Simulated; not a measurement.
ZnGeN2 in space group Pna2_1 (No. 33; Zn on 4a, Ge on 4a, N on 4a, N on 4a), r²SCAN in a plane-wave PAW code, all energies at zero smearing, with the estimated change up to a 700 eV cutoff added, with one set of potentials and settings (totals compare only within such a set). Cell of 16 atoms (4 Zn, 4 Ge, 8 N): -33598.258 eV.

| element | reference phase | E (eV/atom) |
|---|---|---|
| Zn | P6_3/mmc, 2 atoms in the cell | -3325.6811 |
| Ge | Fd-3m, 2 atoms in the cell | -4302.9121 |
| N | Pa-3, 8 atoms in the cell | -384.8341 |

Formation energy per atom, worked out: (-33598.258 − 4×(-3325.6811) − 4×(-4302.9121) − 8×(-384.8341))/16 = -0.326 eV/atom (-31 kJ per mol of atoms), at 0 K, without zero-point energy or fitted corrections.

The r²SCAN relaxation kept the symmetry of its start. The references are the lowest solids computed at this level, not always the standard phases (solids in place of the gases).

Potentials: the earlier of the program's two PAW sets.
